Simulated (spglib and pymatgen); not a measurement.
Te2Mo: hexagonal, a = 3.5602 Å, b = 3.5602 Å, c = 17.5241 Å, α = 90.00°, β = 90.00°, γ = 120.00°.

Problem. Give the spacings of the planes (1 3 -1) and (1 1 -1) and the angle between them.

Solution. d(1 3 -1) = 0.854 Å, d(1 1 -1) = 1.771 Å, angle between normals 16.3°; both lie in the zone [-1 0 -1].

Problem. Compute d for (211) and (3 0 -1) and their interplanar angle.

Solution. d(211) = 1.163 Å, d(3 0 -1) = 1.026 Å, angle between normals 20.4°; both lie in the zone [-1 5 -3].

Problem. Give the spacings of the planes (3 2 -2) and (130) and the angle between them.

Solution. d(3 2 -2) = 0.705 Å, d(130) = 0.855 Å, angle between normals 23.1°; both lie in the zone [6 -2 7].

The structure is the DFT-relaxed one (GGA, GGA+U or r2SCAN) of Materials Project entry mp-1023935. Analysis: spglib and pymatgen, 0.01 Å.
